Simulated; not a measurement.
MoAs4Ge2:
```yaml
crystal:
  lattice:
    - [3.64749, 0.00000, 0.00000]
    - [-1.82375, 3.15882, 0.00000]
    - [0.00000, 0.00000, 46.00000]
  atoms:
    - { symbol: As, position: [0.33333, 0.66667, 0.39102] }
    - { symbol: Ge, position: [0.66667, 0.33333, 0.41603] }
    - { symbol: As, position: [0.66667, 0.33333, 0.46828] }
    - { symbol: Mo, position: [0.00000, 0.00000, 0.50000] }
    - { symbol: As, position: [0.66667, 0.33333, 0.53172] }
    - { symbol: Ge, position: [0.66667, 0.33333, 0.58397] }
    - { symbol: As, position: [0.33333, 0.66667, 0.60898] }
```
The layer is periodic in x and y and isolated along z.

Relaxed with r²SCAN+D4. Special points in fractions of this cell's reciprocal vectors: Γ (0.000, 0.000, 0.000); M (0.500, 0.000, 0.000); K (0.333, 0.333, 0.000).

### Question
List the band energies nearest the valence-band maximum at these points for DFT-r²SCAN+D4 with PAW potentials.

### Answer
In eV from the valence-band maximum; about four levels below and three above (degenerate sets whole), none deeper than 8.9 eV; points with the same levels are listed once.

| k | below | above |
|---|---|---|
| Γ | -0.37 -0.37 -0.34 -0.34 -0.01 | 2.50 2.54 3.00 3.00 |
| M | -2.11 -1.24 -0.83 -0.76 | 1.34 1.44 1.55 |
| K | -1.84 -1.77 -1.73 -0.02 | 0.59 1.02 2.02 |

Space group P-6m2 (MA2Z4 (prismatic core, outer Z over the empty site)-type). The layer was typed in or built on a layer type; whether it exists free-standing was not checked. The r²SCAN+D4 relaxation kept the symmetry of its start; whether a distortion lowers the energy is not shown. No spin polarisation was allowed. Spin–orbit coupling is left out wherever it is not named.

Potentials: the later of the program's two PAW sets.
